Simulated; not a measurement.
Relaxed-ion elastic tensor of Mg3SnO (anti-perovskite, space group No. 221) in GPa (Voigt order), the unnamed program at the PBEsol level (PAW); density 4.19 g/cm³, 16.44 Å³ per atom.

```
      1     2     3     4     5     6
-  ----  ----  ----  ----  ----  ----
1   126  47.7  47.7   0.0   0.0   0.0
2  47.7   126  47.7   0.0   0.0   0.0
3  47.7  47.7   126   0.0   0.0   0.0
4   0.0   0.0   0.0  52.9   0.0   0.0
5   0.0   0.0   0.0   0.0  52.9   0.0
6   0.0   0.0   0.0   0.0   0.0  52.9
```

Question: Is the crystal mechanically stable?

Answer: Yes: the smallest eigenvalue of C is 52.9 GPa.

Question: Work out the Voigt, Reuss and Hill averages.

Answer: K_V = 73.7, K_R = 73.7, K_H = 73.7; G_V = 47.3, G_R = 46.3, G_H = 46.8 GPa.

Question: Give Young's modulus, Poisson's ratio, Pugh's ratio and the universal anisotropy index.

Answer: E = 9KG/(3K + G) = 116 GPa; ν = 0.24; K/G = 1.58 (brittle by the Pugh limit of 1.75); A_U = 5G_V/G_R + K_V/K_R − 6 = 0.11.

Question: Estimate the sound speeds and the Debye temperature.

Answer: v_l = √((K + 4G/3)/ρ) = 5700 m/s, v_t = √(G/ρ) = 3340 m/s, mean 3700 m/s; Θ = (h/k)(3n/4πV)^(1/3) v_m = 434 K.

Question: Give the Zener ratio and Young's modulus along [100], [110] and [111].

Answer: A = 2C44/(C11 − C12) = 1.36; 1/E = S11 − 2(S11 − S12 − S44/2)Γ with Γ = 0, 1/4, 1/3 gives 99.4, 119, 128 GPa.

Question: Solve the Christoffel equation for the three sound speeds along [100], [110], [111].

Answer: Eigenvalues of C_ijkl n_j n_l equal ρv². In km/s, slowest first: [100] 3.55, 3.55, 5.47; [110] 3.05, 3.55, 5.77; [111] 3.22, 3.22, 5.86.

Space group Pm-3m (anti-perovskite). The start of the workflow was typed in or built on a structure type; neither database checked (COD, Materials Project) lists it. Its standing as an ambient phase is unchecked. The cell was relaxed with PBEsol under the symmetry of its start; of distortions, only those at the zone centre were tested. As this level gives no gap, shear constants depend on the k-mesh and smearing (Fermi–Dirac, 0.1 eV here). Spin–orbit coupling is left out wherever it is not named.

Potentials: the earlier of the program's two PAW sets. The files were generated under PBE; for other functionals the program regenerates the frozen cores, and for LDA and PBEsol the local potential too.
